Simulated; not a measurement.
## From formation energies to a reaction energy: Lu3As2Pb3

Method: DFT PBE, scalar-relativistic, plane waves, PAW. Settings: cutoff 420 eV, Γ-centred meshes spaced at most about 0.3 Å⁻¹, and about 0.25 Å⁻¹ or finer for metals (2π included), Gaussian smearing. No spin polarisation.

The zero of energy is the elements' standard structures at the same level; no fitted shifts are applied.

These are static total energies at zero pressure. Spin–orbit coupling, which can matter for Pb, is left out. In Lu3As2Pb3 Pmmm an odd number of electrons in the primitive cell allows no gap without spin; a larger cell or a magnetic state could open one. The reference form of As is held partly by dispersion forces, which this level lacks.

A trial structure of Lu3As2Pb3 (reached from: Fe2Pd3Au3 type (Pmmm); relaxed: space group Pmmm (No. 47), a = 4.313 Å, b = 5.441 Å, c = 8.712 Å) has a formation energy of -0.360 eV/atom. At its composition the lowest mixture among the elements and 5 reference phases computed alike (others may be missing) consists of these:

```json
{"phase": "Pb (solid)", "source": "element", "ΔE_f (eV/atom)": "-0.007"}
{"phase": "LuAs (Fm-3m)", "source": "Materials Project", "ΔE_f (eV/atom)": "-1.435"}
{"phase": "Lu6Pb5 (Ibam)", "source": "Materials Project", "ΔE_f (eV/atom)": "-0.410"}
```

The lowest database cell of Pb (-0.007) lies slightly below the reference, hence the non-zero entry.

Task: Write the balanced decomposition and find its energy per atom, per formula unit and per mole of formula units.

Result: Balancing Lu, As and Pb gives 6 Lu3As2Pb3 → 13 Pb + 12 LuAs + Lu6Pb5. The left side holds 48 atoms, and the products take 13/48 (Pb), 24/48 (LuAs) and 11/48 (Lu6Pb5) of them. The mixture therefore lies at 13/48 × (-0.007) + 24/48 × (-1.435) + 11/48 × (-0.410) = -0.813 eV/atom. The reaction energy is -0.813 − (-0.360) = -0.453 eV/atom. Times 8 atoms that is -3.624 eV per Lu3As2Pb3, and times 96.485 it is -350 kJ per mole of Lu3As2Pb3. Decomposition is downhill, so the trial structure is unstable against this mixture.
